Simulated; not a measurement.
A starting guess for Al₂W:

```yaml
crystal:
  lattice:
    - [0.00000, 4.12910, 4.54490]
    - [2.43460, 0.00000, 4.54490]
    - [2.43460, 4.12910, 0.00000]
  atoms:
    - { symbol: Al, position: [0.07906, 0.42094, 0.07906] }
    - { symbol: Al, position: [0.42094, 0.07906, 0.42094] }
    - { symbol: Al, position: [0.17094, 0.82906, 0.17094] }
    - { symbol: Al, position: [0.82906, 0.17094, 0.82906] }
    - { symbol: W, position: [0.75000, 0.75000, 0.75000] }
    - { symbol: W, position: [0.50000, 0.50000, 0.50000] }
```

What pressure and largest force component does plane-wave PAW PBEsol find here?

-1.6 GPa and 0.34 eV/Å.

Cell and atoms are relaxed under the start's symmetry. What changes?

The volume shrinks by 1.0 % and the energy changes by -13 meV/atom; space group Fddd. Structure at the end of this first relaxation, on a 9×9×9 k-mesh:
```yaml
crystal:
  lattice:
    - [0.00000, 4.13709, 4.44497]
    - [2.46054, 0.00000, 4.44497]
    - [2.46054, 4.13709, 0.00000]
  atoms:
    - { symbol: Al, position: [0.08283, 0.41717, 0.08283] }
    - { symbol: Al, position: [0.41717, 0.08283, 0.41717] }
    - { symbol: Al, position: [0.16717, 0.83283, 0.16717] }
    - { symbol: Al, position: [0.83283, 0.16717, 0.83283] }
    - { symbol: W, position: [0.75000, 0.75000, 0.75000] }
    - { symbol: W, position: [0.50000, 0.50000, 0.50000] }
```

The start of the workflow was typed in or built on a structure type; neither database checked (COD, Materials Project) lists it. Whether it is the stable phase at ambient conditions was not checked. The PBEsol relaxation kept the symmetry of its start; whether a distortion lowers the energy is not shown. No spin polarisation was allowed. Scalar-relativistic: spin–orbit coupling is off unless named, which matters more the heavier the elements.

Potentials: the earlier of the program's two PAW sets. The files were generated under PBE; for other functionals the program regenerates the frozen cores, and for LDA and PBEsol the local potential too.
